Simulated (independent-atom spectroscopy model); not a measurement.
**Electron backscattering and penetration of YTiGe**

Material: YTiGe, density 5.559 g/cm³ (from a cell in the Crystallography Open Database). Simulated by single-scattering Monte Carlo in a thick homogeneous target (6000 tracks per energy, so values carry statistical noise): Dirac partial-wave elastic cross sections of free atoms and continuous slowing down by the Joy-Luo formula, without straggling or secondary electrons. Tracks are followed down to 3 % of the beam energy or 100 eV, whichever is larger.

Beam tilt 30° from the normal.

| beam (keV) | backscatter coefficient | mean exit energy / beam energy | depth holding 99 % of tracks (nm) | median deposition depth (nm) | radius holding 90 % of exits (nm) |
| --- | --- | --- | --- | --- | --- |
| 2 | 0.36 | 0.70 | 46 | 13 | 23 |
| 7 | 0.36 | 0.71 | 300 | 87 | 170 |
| 50 | 0.37 | 0.72 | 7500 | 2300 | 4700 |

Run: 2.2 s of CPU time on 1 thread of Intel(R) Xeon(R) Processor @ 2.60GHz (shared host), peak memory 0.87 GiB.
